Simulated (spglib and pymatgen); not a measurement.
Film: TiRh, P4/mmm (No. 123), a = b = 2.9406 Å, c = 3.4110 Å, α = β = γ = 90.00°.

Substrate: Pt, Fm-3m (No. 225), a = b = c = 3.9432 Å, α = β = γ = 90.00°; face (111).

Find a small coincidence cell for low-index faces of TiRh on Pt (111), and its misfit.

This is not unique; one that fits is lattice matching after Zur and McGill, cells up to 250 Å², about 3 % in length and 1 % in angle, strain as put on the film; geometry alone, chemistry at the interface ignored.

| film face | film meshes | substrate meshes | area (Å²) | side 1 (Å) | side 2 (Å) | angle (°) | strain 1 (%) | strain 2 (%) |
|---|---|---|---|---|---|---|---|---|
| (001) | 12 | 15 | 101.0 | 8.36 | 12.78 | 70.9 | +0.6 | -2.8 |
| (100) | 16 | 23 | 154.9 | 7.38 | 21.05 | 85.7 | -0.7 | -2.9 |
| (110) | 10 | 21 | 141.4 | 8.36 | 17.41 | 76.1 | +0.6 | -0.8 |
| (101) | 5 | 10 | 67.3 | 7.38 | 9.66 | 70.9 | -0.4 | +1.9 |

Pt: The structure is the DFT-relaxed one (GGA, GGA+U or r2SCAN) of Materials Project entry mp-126.

The structure is the DFT-relaxed one (GGA, GGA+U or r2SCAN) of Materials Project entry mp-2583. By spglib and pymatgen, symprec 0.01 Å.
